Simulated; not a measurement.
SiO₂:
```
CELL_PARAMETERS angstrom
      4.98225     0.00000     0.00000
     -2.49112     4.31475     0.00000
      0.00000     0.00000     5.46735
ATOMIC_POSITIONS crystal
  Si 0.47681 0.00000 0.66667
  Si 0.00000 0.47681 0.33333
  Si 0.52319 0.52319 0.00000
  O  0.41599 0.25531 0.79569
  O  0.74469 0.16068 0.46236
  O  0.83932 0.58401 0.12902
  O  0.25531 0.41599 0.20431
  O  0.16068 0.74469 0.53764
  O  0.58401 0.83932 0.87098
```

Relaxed with HSE06. Special points in fractions of this cell's reciprocal vectors: Γ (0.000, 0.000, 0.000); M (0.500, 0.000, 0.000); K (0.333, 0.333, 0.000); A (0.000, 0.000, 0.500); L (0.500, 0.000, 0.500); H (0.333, 0.333, 0.500).

### Question
List the band energies nearest the valence-band maximum at these points for plane-wave PAW HSE06.

### Answer
In eV from the valence-band maximum; about four levels below and three above (degenerate sets whole), none deeper than 8.9 eV; points with the same levels are listed once.

```json
[
 {"k": "Γ", "below": "-1.03 -1.03 -0.52 -0.36 -0.36", "above": "7.69 11.17 11.17"},
 {"k": "M", "below": "-1.10 -0.89 -0.29 -0.01", "above": "9.99 10.75 11.66"},
 {"k": "K", "below": "-1.36 -1.36 -0.47 -0.47 0.00", "above": "10.71 10.71 11.22"},
 {"k": "A", "below": "-1.19 -0.14 -0.13 -0.13", "above": "9.66 9.66 10.75"},
 {"k": "L", "below": "-0.92 -0.81 -0.65 -0.23", "above": "10.88 11.29 11.45"},
 {"k": "H", "below": "-0.98 -0.82 -0.63 -0.63", "above": "10.98 11.62 11.62"}
]
```

Space group P3_221. The HSE06 relaxation kept the symmetry of its start. The hybrid was solved on a coarse mesh, the path and, where they were found, the r²SCAN edge points; its band edges are the extreme levels among these.

Potentials: the later of the program's two PAW sets.
